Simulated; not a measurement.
A trial cell of Ti3AlC was relaxed with PBEsol (plane waves to 420 eV, PAW, scalar-relativistic).

Before: Cm (No. 8), mS10; a = 5.858 Å, b = 5.845 Å, c = 4.235 Å, α = 90.00°, β = 90.50°, γ = 90.00°.

After relaxation:

Simulated powder pattern, Co Kα, λ = 1.79026 Å (kinematic, ideal powder, no thermal factors, no anomalous dispersion; the 24 strongest lines at most, above 1 %, up to 2θ = 90°):

```json
[
 {"2θ (°)": "24.97", "I/Imax (%)": "15"},
 {"2θ (°)": "43.98", "I/Imax (%)": "100"},
 {"2θ (°)": "51.23", "I/Imax (%)": "60"},
 {"2θ (°)": "57.81", "I/Imax (%)": "4.2"},
 {"2θ (°)": "75.39", "I/Imax (%)": "35"},
 {"2θ (°)": "80.86", "I/Imax (%)": "1.6"}
]
```

Identify the relaxed structure from its pattern: crystal system, space group and cell.

Cubic, Pm-3m (No. 221), cP5, anti-perovskite type; a = 4.141 Å, b = 4.141 Å, c = 4.141 Å, α = 90.00°, β = 90.00°, γ = 90.00°. Sites: Ti 3d (0.000, 0.000, 0.500); C 1a (0.000, 0.000, 0.000); Al 1b (0.500, 0.500, 0.500).

Index the strongest lines.

24.97° (100), 43.98° (111), 51.23° (200), 57.81° (210), 75.39° (220).

No spin polarisation in the result. The relaxed primitive cell holds an odd number of electrons. A magnetic state may lie lower.

The run could not lose the symmetry of its start; a randomly shaken copy of 10 atoms returns to this structure.

The first start was generated by placing the elements on the sites of a structure type. Materials Project lists a structure of Ti3AlC in the same space group, Pm-3m (No. 221); the sites were not compared with it, nor with measured phases.
